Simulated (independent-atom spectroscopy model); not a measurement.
Simulated microprobe data: single-scattering Monte Carlo (8000 tracks, Dirac elastic cross sections, Joy-Luo stopping), k-ratios against notional pure-element standards, absorption on the way out, no fluorescence or Coster-Kronig feeding. H to Be give no line.

Q: At 15 keV and take-off angle 40° a compound of density 5.32 g/cm³ gives the k-ratios Ga Lα 0.466, As Lα 0.299. It holds only these elements. What is its simplest formula?

A: The composition follows by iterating the matrix correction: GaAs, with mass fractions Ga 48.2 %, As 51.8 %. The matrix corrections, mass fraction over k-ratio, are Ga 1.03, As 1.73; the escaping fractions of the generated X-rays are Ga 0.67, As 0.43.

Run: 0.66 s of CPU time on 1 thread of Intel(R) Xeon(R) Processor @ 2.60GHz (shared host), peak memory 0.87 GiB. The time includes the standards where they had not yet been cached.
